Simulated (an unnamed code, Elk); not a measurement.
# Core holes on Al in AlPt

```xyz
8
Lattice="-3.0915 3.0915 3.0915 3.0915 -3.0915 3.0915 3.0915 3.0915 -3.0915" Properties=species:S:1:pos:R:3 pbc="T T T"
Al    0.0000    0.0000    0.0000
Al    0.0000    0.0000    3.0915
Al    0.0000    3.0915    0.0000
Al    3.0915    0.0000    0.0000
Pt   -1.5458    1.5458    1.5458
Pt    1.5458   -1.5458    1.5458
Pt    1.5458    1.5458   -1.5458
Pt    1.5458    1.5458    1.5458
```

The cell is Materials Project entry mp-10903, used as a structure alone.

Computed with Elk 11.2.3 (with local patches); functional LDA, scalar-relativistic. Settings: a Γ-centred 6×6×6 k mesh, Fermi–Dirac smearing of 0.082 eV, R·Kmax = 7, lmax = 8, sphere radii Al 2.11, Pt 2.69 bohr, no spin polarisation. Methods: all-electron APW+lo with Dirac cores.

Spin–orbit coupling is left out of the bands (the Dirac cores keep it), which matters for the heavy atoms. Elk's basis wasn't converged run by run.

Part or all of an electron is taken from a core state of atom 1 (Al) and put into the lowest empty bands, so the cell stays neutral. The hole repeats at 5.4 Å and is shared by both spins, which makes its energy higher than that of a spin-polarised hole, most of all for deep s shells.

PAW puts the pressure of this cell at -9.83 GPa.

| hole | ground-state level below the Fermi level (eV) | ΔE per electron (eV) | level below the new Fermi level (eV) | valence charge drawn into the sphere (e) |
| --- | --- | --- | --- | --- |
| 0.50 in 1s | 1499.72 | 1532.30 | 1564.82 | 0.352 |
| 1.00 in 1s | 1499.72 | ? | 1628.97 | 0.777 |

(1) Fill in "ΔE per electron (eV)" for the row "1.00 in 1s".

(2) Which two entries should agree by Slater's transition-state argument, and do they?

(3) What does the unnamed code give on PAW files with a hole dataset, in the same cell and mesh (cutoff 420 eV, files made under PBE, valence without spin)?

Answers

(1) 1564.64.

(2) The level at half a hole and the energy of the whole hole: 1564.82 against 1564.64 eV, a difference of 0.18 eV. The whole hole costs 64.9 eV more than the depth of the ground-state level.

(3) 2s 110.82 eV, 2p 73.64 eV, 1s 1550.70 eV. For p, d and f shells these are weighted means of the spin–orbit lines, which lie above the line of higher j. 

Wall time of the runs with 8 atoms in the input: unnamed code (2 runs), 4.2 to 6.2 s each. They ran on 2 threads of Intel Xeon Platinum 8488C (Sapphire Rapids). Each time covers all that its run computed. The hosts were shared, and the unnamed code was a development build.
